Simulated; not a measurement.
Relaxed-ion elastic tensor of GaSb (rock salt, space group No. 225) in GPa (Voigt order), PBEsol (plane waves, PAW); density 6.88 g/cm³, 23.10 Å³ per atom.

```
      1     2     3    4    5    6
-  ----  ----  ----  ---  ---  ---
1   134  30.3  30.3  0.0  0.0  0.0
2  30.3   134  30.3  0.0  0.0  0.0
3  30.3  30.3   134  0.0  0.0  0.0
4   0.0   0.0   0.0  7.5  0.0  0.0
5   0.0   0.0   0.0  0.0  7.5  0.0
6   0.0   0.0   0.0  0.0  0.0  7.5
```

Q: Is the crystal mechanically stable?

A: Yes: the smallest eigenvalue of C is 7.5 GPa.

Q: Work out the Voigt, Reuss and Hill averages.

A: K_V = 64.8, K_R = 64.8, K_H = 64.8; G_V = 25.2, G_R = 11.4, G_H = 18.3 GPa.

Q: Give Young's modulus, Poisson's ratio, Pugh's ratio and the universal anisotropy index.

A: E = 9KG/(3K + G) = 50.1 GPa; ν = 0.37; K/G = 3.55 (ductile by the Pugh limit of 1.75); A_U = 5G_V/G_R + K_V/K_R − 6 = 6.08.

Q: Estimate the sound speeds and the Debye temperature.

A: v_l = √((K + 4G/3)/ρ) = 3600 m/s, v_t = √(G/ρ) = 1630 m/s, mean 1840 m/s; Θ = (h/k)(3n/4πV)^(1/3) v_m = 192 K.

Q: Give the Zener ratio and Young's modulus along [100], [110] and [111].

A: A = 2C44/(C11 − C12) = 0.14; 1/E = S11 − 2(S11 − S12 − S44/2)Γ with Γ = 0, 1/4, 1/3 gives 123, 27.2, 21.6 GPa.

Space group Fm-3m (rock salt). The start of the workflow was typed in or built on a structure type; neither database checked (COD, Materials Project) lists it. It is not the phase usual at ambient conditions (space group No. 216). The PBEsol relaxation kept the symmetry of its start; of distortions, only those at the zone centre were tested. As this level gives no gap, shear constants depend on the k-mesh and smearing (Fermi–Dirac, 0.1 eV here). Spin–orbit coupling is left out wherever it is not named.

Potentials: the earlier of the program's two PAW sets. The files were generated under PBE; for other functionals the program regenerates the frozen cores, and for LDA and PBEsol the local potential too.
